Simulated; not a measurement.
Consider the following.

HfO2:
```yaml
crystal:
  lattice:
    - [3.57671, 0.00000, 0.00000]
    - [0.00000, 3.57671, 0.00000]
    - [0.00000, 0.00000, 5.18463]
  atoms:
    - { symbol: Hf, position: [0.50000, 0.50000, 0.50000] }
    - { symbol: Hf, position: [0.00000, 0.00000, 0.00000] }
    - { symbol: O, position: [0.00000, 0.50000, 0.69901] }
    - { symbol: O, position: [0.00000, 0.50000, 0.19901] }
    - { symbol: O, position: [0.50000, 0.00000, 0.80099] }
    - { symbol: O, position: [0.50000, 0.00000, 0.30099] }
```

This is the HSE06-relaxed structure.

Problem. All from the unnamed program at the HSE06 level (PAW), unless another level is named. Estimate the Bader charges.

Solution. Hf +2.79, O -1.40 e.

Space group P4_2/nmc. This is a known high-temperature phase of the composition, computed here at zero pressure and temperature. The cell was relaxed with HSE06 under the symmetry of its start; whether a distortion lowers the energy is not shown. No spin polarisation was allowed. Spin–orbit coupling is left out wherever it is not named.

Potentials: the earlier of the program's two PAW sets. The files were generated under PBE; for other functionals the program regenerates the frozen cores, and for LDA and PBEsol the local potential too.
